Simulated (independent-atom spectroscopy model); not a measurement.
Calculated for a thin film: kinematic factor at the mean atomic weight, Rutherford cross section in the laboratory frame with L'Ecuyer screening, area = atoms × cross section. Energy loss, isotope splitting and nuclear resonances are left out, resolution is ideal, and atoms about as light as the ion give no peak. Conditions: 1.5 MeV ⁴He ions, scattering angle 170°.

Task: Which composition gives this spectrum?

```tsv
energy (keV)	relative intensity
829	7.9
1338	52.4
1384	100.0
```

In this model the signal per atom, relative to the largest, is 0.0265 for the peak at 829, 0.524 for the peak at 1338, 1.00 for the peak at 1384.

A. LaAlAu
B. LaAl₃Au
C. La₂Al₃Au₃
D. La₂Al₃Au₂

Result: B. Assignments: 829 Al, 1338 La, 1384 Au. Intensity over signal per atom gives Al 7.9/0.0265 ≈ 300, La 52.4/0.524 ≈ 100, Au 100.0/1.00 ≈ 100, in the ratio 3 : 1 : 1.
